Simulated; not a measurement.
In the unnamed program at the PBEsol level (PAW), NiAu in the tetragonal phase (P4/nmm; Au on 2c, Ni on 2c) relaxes to a = 2.839 Å, c = 6.810 Å. Its formation energy from the elements is 0.078 eV/atom, with no fitted shifts.

Electronic character: metallic (no gap). The magnetic state found is ferromagnetic. The net moment is 0.22 μB per atom.

The start of the workflow was typed in or built on a structure type; neither database checked (COD, Materials Project) lists it. Whether it is the stable phase at ambient conditions was not checked. The cell keeps a stress of up to 0.3 GPa. Symmetry was held in the PBEsol relaxation; whether a distortion lowers the energy is not shown. The final state is ferromagnetic, the only order run, not a proven ground state. Axis ratios of metals converge slowly with the k-mesh, so a and c are less sure than the volume. The references are the lowest solids computed at this level, not always the standard phases. Scalar-relativistic: spin–orbit coupling is off unless named, which matters more the heavier the elements.

Potentials: the earlier of the program's two PAW sets. The files were generated under PBE; for other functionals the program regenerates the frozen cores, and for LDA and PBEsol the local potential too.
